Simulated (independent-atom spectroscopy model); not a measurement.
Simulated characterisation of KH₃O₂

Density 2.019 g/cm³ (from a DFT-relaxed cell); formula mass 74.1 g/mol; mass fractions K 52.7 %, H 4.1 %, O 43.2 %.

**Electron backscattering and penetration.** Simulated by single-scattering Monte Carlo in a thick homogeneous target (6000 tracks per energy, so values carry statistical noise): Dirac partial-wave elastic cross sections of free atoms and continuous slowing down by the Joy-Luo formula, without straggling or secondary electrons. Tracks are followed down to 3 % of the beam energy or 100 eV, whichever is larger.

Beam tilt 60° from the normal.

| beam (keV) | backscatter coefficient | mean exit energy / beam energy | depth holding 99 % of tracks (nm) | median deposition depth (nm) | radius holding 90 % of exits (nm) |
| --- | --- | --- | --- | --- | --- |
| 5 | 0.36 | 0.69 | 330 | 87 | 250 |
| 7 | 0.36 | 0.69 | 600 | 160 | 450 |
| 50 | 0.36 | 0.71 | 18000 | 5000 | 13000 |

**Microprobe k-ratios.** Simulated microprobe data: single-scattering Monte Carlo (8000 tracks, Dirac elastic cross sections, Joy-Luo stopping), k-ratios against notional pure-element standards, absorption on the way out, no fluorescence or Coster-Kronig feeding. H to Be give no line. Absorption of lines under 1 keV comes from tables that are poor there, so their k-ratios are uncertain by tens of per cent; lines near an edge of the matrix are ill-defined too.

Beam 25 keV at normal incidence, take-off angle 52.5°.

| line | mass share (%) | k-ratio | k / mass fraction | escaping fraction | mean depth (nm) |
| --- | --- | --- | --- | --- | --- |
| K Kα | 52.7 | 0.468 | 0.89 | 0.92 | 2100 |
| O Kα | 43.2 | 0.0585 | 0.14 | 0.06 | 2300 |

Of two timed runs behind this (inputs of 24 atoms), the shorter took 0.96 s of wall time and the longer 1.4 s, on one thread of Intel Xeon at 2.6 GHz (Ice Lake). The hosts were shared with other jobs.
